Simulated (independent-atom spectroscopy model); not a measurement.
## LaAl: microprobe k-ratios

Material: LaAl, density 5.198 g/cm³ (from a DFT-relaxed cell). k-ratios are calculated against notional pure-element standards by Monte Carlo with 8000 tracks; absorption is included, secondary fluorescence is not, and H to Be give no line.

Input settings:

```yaml
task: "epma"
elements: ["La", "Al"]
counts: [1, 1]
density: 5.198   # g/cm^3
beam_energy: 10.0   # keV
take_off_angle: 40   # deg
```

Beam 10 keV at normal incidence, take-off angle 40°.

```csv
line,mass share (%),k-ratio,k / mass fraction,escaping fraction,mean depth (nm)
La Lα,83.7,0.774,0.92,0.97,130
Al Kα,16.3,0.131,0.81,0.59,180
```

Run: 0.50 s of CPU time on 1 thread of Intel(R) Xeon(R) Processor @ 2.60GHz (shared host), peak memory 0.87 GiB. The time includes the standards where they had not yet been cached.
